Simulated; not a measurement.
**Sr3Cr2Br2O5: checking an input**

The cell (12 atoms) is Sr3Cr2Br2O5 as a generated cell with substituted elements and displaced atoms (not relaxed).

These are results of DFT, PBE+U, PAW, plane waves, scalar-relativistic in a development build ahead of 0.2.0, not measurements.

```yaml
crystal:
  lattice:
    - [-0.027642, 3.852735, 0.008098]
    - [3.932856, -0.027642, -0.038742]
    - [2.077097, 1.886527, -12.709183]
  atoms:
    - { symbol: Cr, position: [0.458413, 0.375915, 0.154299], spin: 3.0 }
    - { symbol: Cr, position: [0.598786, 0.603148, 0.860613], spin: 3.0 }
    - { symbol: O, position: [0.0392, 0.553348, 0.836147] }
    - { symbol: O, position: [0.566779, 0.110315, 0.824577] }
    - { symbol: O, position: [0.909723, 0.393756, 0.172442] }
    - { symbol: O, position: [0.43927, 0.858964, 0.192684] }
    - { symbol: Sr, position: [0.131873, 0.182572, 0.69709] }
    - { symbol: Sr, position: [0.878446, 0.898931, 0.306998] }
    - { symbol: Br, position: [0.322309, 0.302595, 0.406827] }
    - { symbol: Br, position: [0.697156, 0.750296, 0.602179] }
    - { symbol: Sr, position: [0.953226, 0.026129, 0.00525] }
    - { symbol: O, position: [0.53449, 0.462449, 0.986842] }
magnetization:
  spin_polarized: true
hamiltonian:
  xc: pbe
  pseudopotentials: { kind: paw }
  hubbard: { sites: [{ species: Cr, l: d, u_eff: 6.7 }] }
basis:
  ecutwfc: 420
kpoints:
  mp_grid: { grid: [4, 4, 1] }
scf:
  occupations: { method: fermi_dirac, width: 0.02 }
  lower_state_search: "off"
  n_extra_bands: 0
  max_iter: 100
output:
  forces: true
  stress: true
```

A semilocal functional without U tends to delocalise d and f electrons, and can give a metal where the real compound is an insulator. Gaps of semilocal functionals run low against measured ones. Only one magnetic start was run, with no search, so the state need not be the lowest.

Command:
```sh
dft run input.yaml --threads 2 --pin off --max-ram 5120MiB --backend cpu --events-out ev --progress --plain --runs-dir out
```

Machine: 2 threads of Arm Neoverse V1, on a shared host.

Q: Does the program run this input?

A: No, it refuses it: inconsistent input (scf.n_extra_bands): n_bands = 51 cannot host the net starting moment |Σ_I m_I| = 6.0000 μB: with N_el = 102 the majority spin channel must hold (N_el + |M|)/2 = 54.0000 electrons at no more than one per band — at least 54 bands (51 bands cap the reachable moment at 2·n_bands − N_el = 0.0000 μB) [...]

Q: What has to change?

A: The setting at fault is “0 bands beyond the filled ones”: with Fermi–Dirac smearing of 0.02 eV and the automatic number of bands the same cell converges in 26 iterations, ferromagnetic, site moments Cr1 2.45, Cr2 2.00 μB, total 6.00 μB per cell, a gap of 0.09 eV on the k-mesh. Changes that cure it: 12 bands beyond the filled ones (26 iterations).
